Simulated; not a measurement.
Relaxed-ion elastic tensor of B6P in space group R-3m (No. 166; B on 18h, B on 18h, P on 6c) in GPa (Voigt order), plane-wave PAW PBEsol; density 2.62 g/cm³, 8.66 Å³ per atom.

```
 476  95.5  77.3  -6.2   0.0   0.0
95.5   476  77.3   6.2   0.0   0.0
77.3  77.3   404   0.0   0.0   0.0
-6.2   6.2   0.0   197   0.0   0.0
 0.0   0.0   0.0   0.0   197  -6.2
 0.0   0.0   0.0   0.0  -6.2   190
```

**Question.** Is the crystal mechanically stable?

**Answer.** Yes: the smallest eigenvalue of C is 186 GPa.

**Question.** Work out the Voigt, Reuss and Hill averages.

**Answer.** K_V = 206, K_R = 204, K_H = 205; G_V = 190, G_R = 190, G_H = 190 GPa.

**Question.** Give Young's modulus, Poisson's ratio, Pugh's ratio and the universal anisotropy index.

**Answer.** E = 9KG/(3K + G) = 436 GPa; ν = 0.15; K/G = 1.08 (brittle by the Pugh limit of 1.75); A_U = 5G_V/G_R + K_V/K_R − 6 = 0.03.

**Question.** Estimate the sound speeds and the Debye temperature.

**Answer.** v_l = √((K + 4G/3)/ρ) = 13200 m/s, v_t = √(G/ρ) = 8510 m/s, mean 9340 m/s; Θ = (h/k)(3n/4πV)^(1/3) v_m = 1350 K.

**Question.** How much does each axis shrink under pressure?

**Answer.** Linear compressibilities β_i = Σ_j S_ij (j = 1 to 3): x 1.5, y 1.5, z 1.9 per TPa.

The workflow started from a Materials Project entry (that database holds measured and hypothetical structures alike); the Crystallography Open Database copy checked does not list it. Its standing as an ambient phase is unchecked. The PBEsol relaxation kept the symmetry of its start; its stability against distortions is not shown here.

Potentials: the earlier of the program's two PAW sets. The files were generated under PBE; for other functionals the program regenerates the frozen cores, and for LDA and PBEsol the local potential too.
